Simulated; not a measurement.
ZrAg (rock salt, Fm-3m), the unnamed program at the r²SCAN level (PAW), all energies at zero smearing, with the estimated change up to a 700 eV cutoff added, with one set of potentials and settings (totals compare only within such a set). Cell of 2 atoms (1 Ag, 1 Zr): -11798.097 eV.

| element | reference phase | E (eV/atom) |
|---|---|---|
| Ag | R-3m, 3 atoms in the cell | -7604.0048 |
| Zr | P6_3/mmc, 2 atoms in the cell | -4195.0547 |

Formation energy per atom, worked out: (-11798.097 − 1×(-7604.0048) − 1×(-4195.0547))/2 = 0.481 eV/atom (46 kJ per mol of atoms), at 0 K, without zero-point energy or fitted corrections.

The start of the workflow was typed in or built on a structure type; neither database checked (COD, Materials Project) lists it. COD files the formula under space group No. 129. Its standing as an ambient phase is unchecked. Symmetry was held in the r²SCAN relaxation. At this level the phase is mechanically unstable. No spin polarisation was allowed. Its formation energy is positive at this level, so this hypothetical cell is also unstable against decomposition into the elements. The references are the lowest solids computed at this level, not always the standard phases.

Potentials: the earlier of the program's two PAW sets. The files were generated under PBE; for other functionals the program regenerates the frozen cores, and for LDA and PBEsol the local potential too.
